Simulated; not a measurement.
Gd: collinear spin orders tried at one geometry (relaxed with r²SCAN), each a single point on a coarse k-mesh and not all checked for lower states; spin gives the starting moment in μB.

A:
```yaml
crystal:
  lattice:
    - [3.63928, 0.00000, 0.00000]
    - [-1.81964, 3.15171, 0.00000]
    - [0.00000, 0.00000, 5.91117]
  atoms:
    - { symbol: Gd, position: [0.33333, 0.66667, 0.75000], spin: 7.9 }
    - { symbol: Gd, position: [0.66667, 0.33333, 0.25000], spin: 7.9 }
```

B:
```yaml
crystal:
  lattice:
    - [3.63928, 0.00000, 0.00000]
    - [-1.81964, 3.15171, 0.00000]
    - [0.00000, 0.00000, 11.82234]
  atoms:
    - { symbol: Gd, position: [0.33333, 0.66667, 0.12500], spin: 7.9 }
    - { symbol: Gd, position: [0.66667, 0.33333, 0.87500], spin: 7.9 }
    - { symbol: Gd, position: [0.33333, 0.66667, 0.62500], spin: -7.9 }
    - { symbol: Gd, position: [0.66667, 0.33333, 0.37500], spin: -7.9 }
```

C:
```yaml
crystal:
  lattice:
    - [3.63928, 0.00000, 0.00000]
    - [-1.81964, 3.15171, 0.00000]
    - [0.00000, 0.00000, 5.91117]
  atoms:
    - { symbol: Gd, position: [0.33333, 0.66667, 0.50000], spin: 7.9 }
    - { symbol: Gd, position: [0.66667, 0.33333, 0.00000], spin: -7.9 }
```

Task: Order them by energy (lowest first) at the level r²SCAN in a plane-wave PAW code.

Result: A (0 meV/atom), B (11 meV/atom), C (62 meV/atom)

Largest site moments (Löwdin): A 7.92, B 7.94, C 7.89 μB.

The 4f shell is in the valence, and the state reached may lie above the lowest one.

Space group P6_3/mmc (hcp (Mg type)). The r²SCAN relaxation kept the symmetry of its start. The runs shown start from the moments given; the last run of the workflow is ferromagnetic, chosen from 3 collinear starts compared on coarse meshes (ties went to the first, and starts can fall back to one state), not a proven ground state. Textbook magnetic order: ferromagnetic. Caveat: open 4f shells can settle in a state that is not the lowest. No Hubbard U is applied. Scalar-relativistic: spin–orbit coupling is off unless named, which matters more the heavier the elements.

Potentials: the later of the program's two PAW sets.
